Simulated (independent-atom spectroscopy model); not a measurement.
## BaGaSi: microprobe k-ratios

Material: BaGaSi, density 4.845 g/cm³ (from a DFT-relaxed cell). k-ratios are calculated against notional pure-element standards by Monte Carlo with 8000 tracks; absorption is included, secondary fluorescence is not, and H to Be give no line.

Input settings:

```yaml
task: "epma"
elements: ["Ba", "Ga", "Si"]
counts: [1, 1, 1]
density: 4.845   # g/cm^3
beam_energy: 15.0   # keV
take_off_angle: 40   # deg
```

Beam 15 keV at normal incidence, take-off angle 40°.

| line | mass share (%) | k-ratio | k / mass fraction | escaping fraction | mean depth (nm) |
| --- | --- | --- | --- | --- | --- |
| Ba Lα | 58.4 | 0.532 | 0.91 | 0.93 | 300 |
| Ga Lα | 29.6 | 0.146 | 0.49 | 0.33 | 380 |
| Si Kα | 11.9 | 0.0820 | 0.69 | 0.51 | 360 |

Run: 0.74 s of CPU time on 1 thread of Intel(R) Xeon(R) Processor @ 2.60GHz (shared host), peak memory 0.87 GiB. The time includes the standards where they had not yet been cached.
